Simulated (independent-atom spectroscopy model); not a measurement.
Simulated characterisation of BaSn

Density 5.517 g/cm³ (from a cell in the Crystallography Open Database); formula mass 256 g/mol; mass fractions Ba 53.6 %, Sn 46.4 %.

**Ion backscattering.** Simulated ion backscattering from a thin film (Rutherford cross sections with L'Ecuyer screening, mean atomic weights, no energy loss or resonances); ideal resolution, and atoms about as light as the ion give no peak.

Conditions: 0.2 MeV ¹H ions, scattering angle 120°.

| energy (keV) | assignment | relative intensity | kinematic factor | cross section (b/sr) |
| --- | --- | --- | --- | --- |
| 195.0 | Sn | 80.3 | 0.9749 | 137 |
| 195.6 | Ba | 100.0 | 0.9782 | 171 |

**Neutron scattering length density.** Computed from tabulated neutron scattering lengths and cross sections; absorption goes as the wavelength, and magnetic scattering is left out.

Wavelength 4.75 Å.

- Scattering length density: 1.47 × 10⁻⁶ Å⁻²
- Critical q: 0.00858 Å⁻¹
- Absorption coefficient: 0.0592 cm⁻¹
- Incoherent coefficient: 0.00223 cm⁻¹
- N × coherent cross section (no crystal structure): 0.105 cm⁻¹
- 1/e length, absorption and incoherent: 163 mm
- X-ray scattering length density at Cu Kα (rₑNΣf₁, Henke): 38.4 × 10⁻⁶ Å⁻²
